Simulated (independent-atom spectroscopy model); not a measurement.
**Ion backscattering of Ga₃Ni₂₀B₆**

Material: Ga₃Ni₂₀B₆, density 8.545 g/cm³ (from a DFT-relaxed cell). Calculated for a thin film: kinematic factor at the mean atomic weight, Rutherford cross section in the laboratory frame with L'Ecuyer screening, area = atoms × cross section. Energy loss, isotope splitting and nuclear resonances are left out, resolution is ideal, and atoms about as light as the ion give no peak.

Input settings:

```yaml
task: "rbs"
elements: ["Ga", "Ni", "B"]
counts: [3, 20, 6]
density: 8.545   # g/cm^3
ion: "H"
ion_energy: 0.2   # MeV
scattering_angle: 170   # deg
```

Conditions: 0.2 MeV ¹H ions, scattering angle 170°.

```
energy (keV)  assignment  relative intensity  kinematic factor  cross section (b/sr)
       138.0           B                0.96            0.6901                 0.807
       186.8          Ni               100.0            0.9341                  25.2
       188.9          Ga                18.3            0.9443                  30.8
```
